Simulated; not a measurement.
According to plane-wave PAW LDA, MoN in the NiAs type structure (P6_3/mmc) relaxes to a = 2.815 Å, c = 5.607 Å. Mo has 6 nearest neighbours from 2.15 Å (octahedral); N has 6 nearest neighbours from 2.15 Å (trigonal prismatic). Against the elements it lies at -0.77 eV/atom, with no fitted shifts.

Electronic character: metallic (no gap).

The bulk modulus is 3970 kbar. The relaxed-ion elastic constants in GPa are C11 = 647, C12 = 236, C13 = 254, C33 = 863, C44 = 313. The elastic constants imply a Debye temperature near 805 K. The highest mode at Γ lies at 651 cm⁻¹.

The workflow started from a Materials Project entry (that database holds measured and hypothetical structures alike); the Crystallography Open Database copy checked does not list it. COD files the formula under space group No. 186. Whether it is the stable phase at ambient conditions was not checked. The LDA relaxation kept the symmetry of its start; whether a distortion lowers the energy is not shown. The run is not spin-polarised. As this level gives no gap, shear constants depend on the k-mesh and smearing (Fermi–Dirac, 0.1 eV here). As this level gives no gap, phonon frequencies hold no LO–TO term and depend on the k-mesh and smearing (Fermi–Dirac, 0.1 eV here). On the denser mesh and wider smearing of the elastic run this cell carries a stress of 0.4 GPa. The references are the lowest solids computed at this level, not always the standard phases (solids in place of the gases). Spin–orbit coupling is left out wherever it is not named.

Potentials: the earlier of the program's two PAW sets. The files were generated under PBE; for other functionals the program regenerates the frozen cores, and for LDA and PBEsol the local potential too.
